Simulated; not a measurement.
Formation energies at 0 K from the unnamed program at the PBE level (PAW), against the elements in the same set-up, with no fitted corrections:

```csv
phase,ΔH_f (eV/atom)
"LaPt5, P6/mmm (La on 1a, Pt on 2c, Pt on 3g)",-0.759
"LaPt3, Cu3Au type",-0.828
```

### Question
Is LaPt2, cubic Laves (MgCu2 type) stable against these phases and the elements? Estimate its formation energy too.

### Answer
Its ΔH_f is -1.073 eV/atom. The lowest competing mixture is 0.89 LaPt3 + 0.11 La (fractions of atoms) at -0.736 eV/atom, so it lies 337 meV/atom below it and is stable within this set. The full set behind this holds at least three quarters of the ordered compounds of these elements in the selection from the Crystallography Open Database that was checked; others could change the result.

Standing as an ambient phase not checked: LaPt2, cubic Laves (MgCu2 type); LaPt5, P6/mmm (La on 1a, Pt on 2c, Pt on 3g); LaPt3, Cu3Au type. All cells were relaxed under the symmetry of their starts (and spin orders); stability against distortions was not tested throughout. Rows with no word on spin ran without spin polarisation. Spin–orbit coupling is left out wherever it is not named.

Potentials: the later of the program's two PAW sets.

Formation energies count from the lowest solids of the elements computed at the same level, not from gases.
